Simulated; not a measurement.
# Is this ScAl₄N stable against decomposition?

These are results of an electronic-structure code, DFT PBE, scalar-relativistic, plane waves, PAW, not measurements. Settings: cutoff 420 eV, Γ-centred meshes spaced at most about 0.3 Å⁻¹, and about 0.25 Å⁻¹ or finer for metals (2π included), Gaussian smearing. Spin is collinear in cells that carry moments; the others ran without spin or lost their moments.

The zero of energy is the elements' standard structures at the same level (N₂ as a molecule); no fitted shifts are applied.

All energies are static (0 K, no zero-point motion). Another magnetic order may lie lower.


The candidate was reached from: random cell.

```cif
data_structure
_symmetry_space_group_name_H-M 'P 1'
_symmetry_Int_Tables_number 1
_cell_length_a 5.6723
_cell_length_b 5.6723
_cell_length_c 5.6723
_cell_angle_alpha 60.000
_cell_angle_beta 60.000
_cell_angle_gamma 60.000
_cell_volume 129.05
loop_
_atom_site_label
_atom_site_type_symbol
_atom_site_fract_x
_atom_site_fract_y
_atom_site_fract_z
_atom_site_occupancy
Sc1 Sc 0.75000 0.75000 0.75000 1
Al1 Al 0.59447 0.13518 0.13518 1
Al2 Al 0.13518 0.59447 0.13518 1
Al3 Al 0.13518 0.13518 0.59447 1
Al4 Al 0.13518 0.13518 0.13518 1
N1 N 0.00000 0.00000 0.00000 1
```

**Question.** Is it stable, and against what?

**Answer.** Not stable. Its formation energy is 0.145 eV/atom. The lowest competing mixture at this composition is this:

```json
{"phase": "AlN", "space group": "P6_3mc (No. 186)", "source": "COD", "share of atoms": "0.3333", "ΔE_f (eV/atom)": "-1.368"}
{"phase": "ScAl3", "space group": "Pm-3m (No. 221)", "source": "Materials Project", "share of atoms": "0.6667", "ΔE_f (eV/atom)": "-0.453"}
```

The mixture lies at -0.758 eV/atom, and the candidate lies at least 0.90 eV/atom above it. The candidate matches no cell in the subsets of the Crystallography Open Database and the Materials Project at hand. A phase this far over the hull is unlikely to be made.
